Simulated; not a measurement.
Question: Each is relaxed and computed with PBEsol (plane waves, PAW). Which is the only one with a gap?
(A) Si2W, MoSi2 or CaC2 type
(B) TaSi2, MoSi2 or CaC2 type
(C) SiC, P6_222 (Si on 3d, C on 3c)
(D) Cr2SiC, P6_3/mmc (Cr on 4f, Si on 2d, C on 2a)

Answer: C, SiC, P6_222 (Si on 3d, C on 3c). SiC: gap 0.77 eV (indirect); Cr2SiC: metal; Si2W: metal; TaSi2: metal. Spin orders computed, not proven ground states: Cr2SiC, P6_3/mmc (Cr on 4f, Si on 2d, C on 2a) ferromagnetic. Constructed cells (a structure type filled with these elements, in neither database checked): TaSi2, MoSi2 or CaC2 type. Typed or built starts, not in the databases checked: SiC, P6_222 (Si on 3d, C on 3c). Not the usual ambient phase: SiC, P6_222 (Si on 3d, C on 3c). Standing as an ambient phase not checked: Cr2SiC, P6_3/mmc (Cr on 4f, Si on 2d, C on 2a). All cells were relaxed under the symmetry of their starts (and spin orders); stability against distortions was not tested throughout. Rows with no word on spin ran without spin polarisation. Scalar-relativistic: spin–orbit coupling is off unless named, which matters more the heavier the elements.

Potentials: the later of the program's two PAW sets.
